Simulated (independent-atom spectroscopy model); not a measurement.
X-ray reflectivity of MgF₂ / V / Si

Simulated: specular X-ray reflectivity by Parratt recursion with Névot-Croce roughness and Henke factors; no beam divergence or background; θ is the grazing angle of incidence, not 2θ. Photon energy 17479.3 eV; layers from the top.

| layer | density (g/cm³) | thickness (nm) | roughness of its top (nm) |
| --- | --- | --- | --- |
| MgF₂ | 3.04 | 4 | 0.57 |
| V | 5.24 | 56.1 | 0.65 |
| Si | 2.33 | substrate | 0.78 |

(θ (°), log₁₀ R): (0.060, 0.00), (0.070, 0.00), (0.080, -0.01), (0.090, -0.01), (0.100, -0.01), (0.110, -0.01), (0.120, -0.02), (0.130, -0.03), (0.140, -0.06), (0.150, -0.64), (0.160, -1.11), (0.170, -0.89), (0.180, -2.28), (0.190, -1.31), (0.200, -2.69), (0.210, -1.78), (0.220, -2.14), (0.230, -2.79), (0.240, -2.19), (0.250, -3.12), (0.260, -2.72), (0.270, -2.75), (0.280, -3.34), (0.290, -2.83), (0.300, -3.36), (0.310, -3.26), (0.320, -2.89), (0.330, -3.79), (0.340, -3.30), (0.350, -2.92), (0.360, -3.65), (0.370, -3.47), (0.380, -2.97), (0.390, -3.43), (0.400, -3.72), (0.410, -3.07), (0.420, -3.31), (0.430, -3.95), (0.440, -3.23), (0.450, -3.27)

The reflectivity stays below one half from 0.15° on. Away from its ends the grid shows 11 minima deeper than 0.02 in log₁₀ R, and log₁₀ R is -3.3 at 0.45°. Above the critical angle this step would barely resolve the fastest fringes.
